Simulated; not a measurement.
## Al3O2 and its competing phases

Theory: DFT PBE, scalar-relativistic, plane waves, PAW. All cells share a 420 eV cutoff and Γ-centred k meshes spaced at most about 0.3 Å⁻¹ (about 0.25 or finer for metals, 2π included). No spin polarisation.

Formation energies are uncorrected and refer to the elements' standard structures at the same level (O₂ as a molecule).

All energies are static (0 K, no zero-point motion). No dispersion correction is applied, so the spacing and binding between layers, chains or molecules are poorly described (Al3O2 P-3m1). In Al3O2 P-3m1 an odd number of electrons in the primitive cell allows no gap without spin; a larger cell or a magnetic state could open one.

The competitors are the elements and 4 reference phases of this chemical system (from databases or known types: Al11O18, Al2O, Al2O3, AlO2), relaxed at the same level; some compounds that the Crystallography Open Database lists (AlO) aren't among them, so the margin is a lower bound.

The candidate was reached from: Pm2O3 type (P-3m1).

```
Al O
1.0
     2.93344    0.00000    0.00000
    -1.46672    2.54044    0.00000
     0.00000    0.00000    9.39294
Al O
3 2
Direct
  0.33333 0.66667 0.25160
  0.00000 0.00000 0.50000
  0.66667 0.33333 0.74840
  0.66667 0.33333 0.17784
  0.33333 0.66667 0.82216
```

The lowest competing mixture at this composition:

```tsv
phase	space group	source	share of atoms	ΔE_f (eV/atom)
Al	-	element	0.3333	0.000
Al2O3	R-3c (No. 167)	Materials Project	0.6667	-2.978
```

Task: What are the hull's energy here, the candidate's formation energy and its margin?

Result: The hull lies at -1.985 eV/atom, the weighted sum of the last column. The candidate has -1.759 eV/atom, which is at least 0.23 eV/atom above it. The candidate matches no cell in the subsets of the Crystallography Open Database and the Materials Project at hand. A phase this far over the hull is unlikely to be made.
